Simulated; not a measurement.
ZrS2:
Space group P-3m1 (No. 164); a = 3.635 Å, b = 3.635 Å, c = 5.720 Å, α = 90.00°, β = 90.00°, γ = 120.00°

| atom | site | symmetry | x | y | z |
|---|---|---|---|---|---|
| Zr | 1a | -3m. | 0.0000 | 0.0000 | 0.0000 |
| S | 2d | 3m. | 0.3333 | 0.6667 | 0.2553 |

Relaxed with PBE+D3(BJ).

Q: Give the optical modes at the zone centre with their infrared and Raman activity from DFPT, PBE+D3(BJ) (plane waves, PAW).

A: Transverse frequencies, without the LO–TO term; a row sums one degenerate level.

```
ω (cm⁻¹)  degeneracy  IR ((D/Å)²/amu)  Raman (Å⁴/amu)  activity  symmetry
--------  ----------  ---------------  --------------  --------  --------
157                2            59.13               0        IR        Eu
250                2             0.00             180     Raman        Eg
321                1             0.00            2600     Raman       A1g
323                1             2.70               0        IR       A2u
```

Q: How high does the top mode go among those that the LO–TO term moves?

A: 325 cm⁻¹ for q along x, 325 cm⁻¹ for q along y, 344 cm⁻¹ for q along z.

The cell was relaxed with PBE+D3(BJ) under the symmetry of its start; phonons on a q-mesh show no instability. The run is not spin-polarised.

Potentials: the later of the program's two PAW sets.
